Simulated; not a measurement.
Geometry optimisation: input, command and trajectory.

```yaml
crystal:
  lattice:
    - [3.4510564385, 0.0, 0.0]
    - [-1.7255282192, 2.9887025456, 0.0]
    - [0.0, 0.0, 5.3692832406]
  atoms:
    - { symbol: Ge, position: [0.3333333333, 0.6666666667, 0.245] }
    - { symbol: Ge, position: [0.6666666667, 0.3333333333, 0.755] }
    - { symbol: "N", position: [0.0, 0.0, 0.0] }
    - { symbol: "N", position: [0.3333333333, 0.6666666667, 0.645] }
    - { symbol: "N", position: [0.6666666667, 0.3333333333, 0.355] }
basis:
  ecutwfc: 420
kpoints:
  mp_grid: { grid: [6, 6, 4] }
hamiltonian:
  xc: pbe
scf:
  occupations: { method: gaussian, width: 0.1 }
  lower_state_search: "off"
output:
  forces: true
  stress: true
  eigenvalues: true
relax:
  adjacent_minimum: "off"
  f_tol: 0.04
  max_steps: 70
  cell: { stress_tol: 0.4 }
```

```bash
dft run input.yaml --threads 1 --pin off --max-ram 2560MiB --backend cpu --events-out ev --progress --plain --runs-dir out
```

Method: DFT PBE, scalar-relativistic, plane waves, PAW.

Of 17 frames 10 are shown, positions in Å and forces in eV/Å; the SCF threshold varies from step to step. Steps run on the plane waves of an earlier cell, with a Pulay correction in the pressure. The basis is chosen afresh for the last frame, the zero of the energies, and at times for earlier ones too; energy and pressure step there, also at an unchanged geometry. Here that happened at steps 11 (-24 meV/atom, 2.4 GPa), 15 (-2 meV/atom, 0.3 GPa); the frames before carry an error of that size. The end is built of layers, and without a dispersion correction their distances are poorly fixed.

```xyz
5
Lattice="3.4511 0.0000 0.0000 -1.7255 2.9887 0.0000 0.0000 0.0000 5.3693" Properties=species:S:1:pos:R:3:forces:R:3 pbc="T T T" step=1 free_energy_over_end_meV_per_atom=430.01 pressure_GPa=-11.87
Ge    0.0000    1.9925    1.3155    0.0000    0.0000    1.1414
Ge    1.7255    0.9962    4.0538    0.0000    0.0000   -1.1414
N     0.0000    0.0000    0.0000    0.0000    0.0000    0.0000
N     0.0000    1.9925    3.4632    0.0000    0.0000    0.2116
N     1.7255    0.9962    1.9061    0.0000    0.0000   -0.2116
5
Lattice="3.1745 0.0000 0.0000 -1.5872 2.7492 0.0000 0.0000 0.0000 5.7415" Properties=species:S:1:pos:R:3:forces:R:3 pbc="T T T" step=3 free_energy_over_end_meV_per_atom=270.45 pressure_GPa=4.43
Ge    0.0000    1.8328    1.4717    0.0000    0.0000   -1.4821
Ge    1.5872    0.9164    4.2698    0.0000    0.0000    1.4821
N     0.0000    0.0000    0.0000    0.0000    0.0000    0.0000
N     0.0000    1.8328    3.6578    0.0000    0.0000    1.5292
N     1.5872    0.9164    2.0837    0.0000    0.0000   -1.5292
5
Lattice="2.9739 0.0000 0.0000 -1.4869 2.5754 0.0000 0.0000 0.0000 6.2483" Properties=species:S:1:pos:R:3:forces:R:3 pbc="T T T" step=5 free_energy_over_end_meV_per_atom=79.10 pressure_GPa=17.26
Ge    0.0000    1.7170    1.4050    0.0000    0.0000   -1.3264
Ge    1.4869    0.8585    4.8433    0.0000    0.0000    1.3264
N     0.0000    0.0000    0.0000    0.0000    0.0000    0.0000
N     0.0000    1.7170    4.1578    0.0000    0.0000   -0.8469
N     1.4869    0.8585    2.0904    0.0000    0.0000    0.8469
5
Lattice="3.0236 0.0000 0.0000 -1.5118 2.6185 0.0000 0.0000 0.0000 6.5167" Properties=species:S:1:pos:R:3:forces:R:3 pbc="T T T" step=6 free_energy_over_end_meV_per_atom=42.59 pressure_GPa=-2.09
Ge    0.0000    1.7457    1.3880    0.0000    0.0000    0.5699
Ge    1.5118    0.8728    5.1287    0.0000    0.0000   -0.5699
N     0.0000    0.0000    0.0000    0.0000    0.0000    0.0000
N     0.0000    1.7457    4.3298    0.0000    0.0000    0.6872
N     1.5118    0.8728    2.1869    0.0000    0.0000   -0.6872
5
Lattice="3.0373 0.0000 0.0000 -1.5186 2.6303 0.0000 0.0000 0.0000 6.4626" Properties=species:S:1:pos:R:3:forces:R:3 pbc="T T T" step=8 free_energy_over_end_meV_per_atom=35.89 pressure_GPa=-0.95
Ge    0.0000    1.7536    1.4043    0.0000    0.0000   -0.2332
Ge    1.5186    0.8768    5.0583    0.0000    0.0000    0.2332
N     0.0000    0.0000    0.0000    0.0000    0.0000    0.0000
N     0.0000    1.7536    4.3189    0.0000    0.0000    0.0116
N     1.5186    0.8768    2.1437    0.0000    0.0000   -0.0116
5
Lattice="3.0334 0.0000 0.0000 -1.5167 2.6270 0.0000 0.0000 0.0000 6.4556" Properties=species:S:1:pos:R:3:forces:R:3 pbc="T T T" step=10 free_energy_over_end_meV_per_atom=35.05 pressure_GPa=0.03
Ge    0.0000    1.7513    1.3902    0.0000    0.0000   -0.0010
Ge    1.5167    0.8757    5.0654    0.0000    0.0000    0.0010
N     0.0000    0.0000    0.0000    0.0000    0.0000    0.0000
N     0.0000    1.7513    4.3208    0.0000    0.0000    0.0019
N     1.5167    0.8757    2.1348    0.0000    0.0000   -0.0019
5
Lattice="3.0288 0.0000 0.0000 -1.5144 2.6230 0.0000 0.0000 0.0000 6.6046" Properties=species:S:1:pos:R:3:forces:R:3 pbc="T T T" step=12 free_energy_over_end_meV_per_atom=3.80 pressure_GPa=1.15
Ge    0.0000    1.7487    1.4006    0.0000    0.0000   -0.0109
Ge    1.5144    0.8743    5.2041    0.0000    0.0000    0.0109
N     0.0000    0.0000    0.0000    0.0000    0.0000    0.0000
N     0.0000    1.7487    4.4527    0.0000    0.0000    0.0182
N     1.5144    0.8743    2.1520    0.0000    0.0000   -0.0182
5
Lattice="3.0272 0.0000 0.0000 -1.5136 2.6216 0.0000 0.0000 0.0000 6.7152" Properties=species:S:1:pos:R:3:forces:R:3 pbc="T T T" step=13 free_energy_over_end_meV_per_atom=2.26 pressure_GPa=0.27
Ge    0.0000    1.7477    1.4068    0.0000    0.0000    0.0002
Ge    1.5136    0.8739    5.3083    0.0000    0.0000   -0.0002
N     0.0000    0.0000    0.0000    0.0000    0.0000    0.0000
N     0.0000    1.7477    4.5529    0.0000    0.0000    0.0203
N     1.5136    0.8739    2.1623    0.0000    0.0000   -0.0203
5
Lattice="3.0300 0.0000 0.0000 -1.5150 2.6241 0.0000 0.0000 0.0000 6.7424" Properties=species:S:1:pos:R:3:forces:R:3 pbc="T T T" step=15 free_energy_over_end_meV_per_atom=0.22 pressure_GPa=0.10
Ge    0.0000    1.7494    1.4076    0.0000    0.0000   -0.0141
Ge    1.5150    0.8747    5.3347    0.0000    0.0000    0.0141
N     0.0000    0.0000    0.0000    0.0000    0.0000    0.0000
N     0.0000    1.7494    4.5821    0.0000    0.0000   -0.0149
N     1.5150    0.8747    2.1603    0.0000    0.0000    0.0149
5
Lattice="3.0272 0.0000 0.0000 -1.5136 2.6216 0.0000 0.0000 0.0000 6.7882" Properties=species:S:1:pos:R:3:forces:R:3 pbc="T T T" step=17 free_energy_over_end_meV_per_atom=0.00 pressure_GPa=0.09
Ge    0.0000    1.7477    1.4096    0.0000    0.0000    0.0069
Ge    1.5136    0.8739    5.3786    0.0000    0.0000   -0.0069
N     0.0000    0.0000    0.0000    0.0000    0.0000    0.0000
N     0.0000    1.7477    4.6226    0.0000    0.0000    0.0066
N     1.5136    0.8739    2.1656    0.0000    0.0000   -0.0066
```

The start puts this composition into another compound's structure type, which needn't suit it. At the end the space group is P-3m1 (tolerance 0.05 Å).

Time: 20 s on 1 thread of Intel(R) Xeon(R) 6975P-C (Granite Rapids), with other jobs on the host, peak memory 0.38 GiB.

The k mesh is coarse. 